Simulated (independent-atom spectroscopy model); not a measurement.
## Photoelectron survey of ErB₂

Material: ErB₂, density 9.013 g/cm³ (from a cell in the Crystallography Open Database). Simulated survey. Each area is atoms × Dirac-Hartree-Slater cross section × dipole angular factor (unpolarised light) × TPP-2M mean free path, with flat transmission and tabulated elemental binding energies, so there are no chemical shifts. The TPP-2M gap parameter is set to 0, which shortens the paths if the solid is an insulator. At this photon energy non-dipole terms are ignored and TPP-2M is extrapolated. Listed are full shells bound by more than 14 eV, with kinetic energy above 150 eV and area above 1 % of the strongest (a doublet is listed only if both partners pass the cuts on binding and kinetic energy, and then whole if its stronger partner passes 1 %); Auger lines and the 2s levels of N, O and F are left out, and shallow levels are bands in real solids.

Conditions: photon energy 9251.7 eV, 90° between source and analyser.

| binding energy (eV) | assignment | relative intensity |
| --- | --- | --- |
| 24.7 | Er 5p3/2 | 3.2 |
| 31.4 | Er 5p1/2 | 2.0 |
| 50.6 | Er 5s | 2.8 |
| 167.6 | Er 4d | 17.7 |
| 320.2 | Er 4p3/2 | 25.1 |
| 366.2 | Er 4p1/2 | 14.7 |
| 449.8 | Er 4s | 16.3 |
| 1409.0 | Er 3d5/2 | 46.5 |
| 1453.0 | Er 3d3/2 | 35.5 |
| 1812.0 | Er 3p3/2 | 100.0 |
| 2006.0 | Er 3p1/2 | 56.6 |
| 2206.0 | Er 3s | 54.4 |

No peak is listed for B: its lines are not excited, lie outside the range or fall under the cut.
